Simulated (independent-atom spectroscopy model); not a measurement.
X-ray reflectivity of TiN / CaF₂ / Si₃N₄ / ZrO₂ / InP

Model calculation of the specular X-ray reflectivity by Parratt recursion with Névot-Croce roughness and Henke factors; no beam divergence or background; θ is the grazing angle of incidence, not 2θ. Photon energy 17479.3 eV; layers from the top.

```csv
layer,density (g/cm³),thickness (nm),roughness of its top (nm)
TiN,4.65,7.91,0.21
CaF₂,2.83,6.76,0.21
Si₃N₄,3.06,4.8,0.95
ZrO₂,5.41,5.32,0.8
InP,4.81,substrate,0.45
```

```
θ (°)  log₁₀ R
 0.07    -0.01
 0.09    -0.01
 0.11    -0.02
 0.13    -0.13
 0.15    -0.42
 0.17    -0.61
 0.19    -1.17
 0.21    -1.76
 0.23    -1.63
 0.25    -1.80
 0.27    -2.45
 0.29    -3.43
 0.31    -2.61
 0.33    -2.52
 0.35    -2.69
 0.37    -2.82
 0.39    -2.79
 0.41    -2.76
 0.43    -2.79
 0.45    -2.91
 0.47    -3.18
 0.49    -3.68
 0.51    -3.97
 0.53    -3.71
 0.55    -3.72
 0.57    -3.97
 0.59    -3.89
 0.61    -3.61
 0.63    -3.52
 0.65    -3.61
 0.67    -3.78
 0.69    -3.88
 0.71    -3.95
 0.73    -4.11
 0.75    -4.39
 0.77    -4.62
 0.79    -4.70
 0.81    -4.67
 0.83    -4.49
 0.85    -4.33
 0.87    -4.28
 0.89    -4.33
 0.91    -4.37
 0.93    -4.38
 0.95    -4.44
 0.97    -4.61
 0.99    -4.90
 1.01    -5.11
 1.03    -5.18
 1.05    -5.24
```

The reflectivity stays below one half from 0.15° on. Away from its ends the grid shows 6 minima deeper than 0.02 in log₁₀ R, and log₁₀ R is -5.2 at 1.05°.
